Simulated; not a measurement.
# SnTe, a known structure type with other elements, at an estimated volume

```
Sn Te
1.0
     0.00000    3.19597    3.19597
     3.19597    0.00000    3.19597
     3.19597    3.19597    0.00000
Sn Te
1 1
Direct
  0.00000 0.00000 0.00000
  0.50000 0.50000 0.50000
```

The numbers come from plane-wave PAW DFT: r2SCAN, no spin polarisation, 500 eV, 9×9×9 Γ-centred k points, fermi-dirac occupations (width 0.1 eV). Nothing was relaxed.

**Question.** What do density and ELF say about some of the short contacts?

**Answer.** Sn–Te at 3.20 Å: least valence density 0.21 e/Å³ and ELF 0.44 there. These are pseudo-fields; inside the PAW spheres they differ from the all-electron ones.

**Question.** Is there a gap, and of what kind?

**Answer.** The gap is 0.16 eV, direct at the points sampled.

**Question.** How is the charge shared?

**Answer.** Bader charges in e: Sn +0.70, Te -0.70. In the mean Sn gives up most and Te takes most.

**Question.** What does the stress say?

**Answer.** The pressure is -0.5 GPa (compression positive), so with the atoms held at these fractions the cell is close to zero pressure.

Origin: a known structure type with other elements, at an estimated volume, so it need not be a known compound. Caveats: no spin-orbit coupling, which can shift this gap by tenths of an eV; the mesh misses a band edge that the path finds.

Time and hardware: the run behind this (2 atoms in its input) took 21 s on one thread (processor not recorded). The program was a development build.
